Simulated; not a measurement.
KH (rock salt, Fm-3m) at seven volumes, the unnamed program at the PBE level (PAW), scaled uniformly. One row is withheld.

| V (Å³/atom) | P (GPa) | gap on the k-mesh (eV) |
|---|---|---|
| 21.049 | 1.54 | 3.44 |
| 21.743 | 0.95 | 3.44 |
| 22.436 | 0.43 | 3.44 |
| 23.130 | -0.01 | 3.43 |
| 23.824 | -0.39 | 3.43 |
| 24.518 | ? | ? |
| 25.212 | -1.01 | 3.40 |

Task: Fit the shown pressures and predict the withheld one.

Result: P = (3/2)B₀(x^(7/2) − x^(5/2))[1 + (3/4)(B′ − 4)(x − 1)] with x = (V₀/V)^(2/3). Least squares on the six rows gives V₀ = 23.114 Å³/atom, B₀ = 13.7 GPa, B′ = 3.86. At V = 24.518, x = 0.9615 and P = -0.72 GPa. The run itself gave -0.72 GPa.

Task: Do the same for the gap.

Result: A parabola in y = ln(V/V₀) gives E_g = 3.43 + (-0.2)y + (-2)y² eV; at y = 0.0590 that is 3.41 eV. The run gave 3.42 eV.

The workflow started from an entry of the Crystallography Open Database (COD). Its standing as an ambient phase is unchecked. Symmetry was held in the PBE relaxation; its stability against distortions is not shown here.

Potentials: the later of the program's two PAW sets.
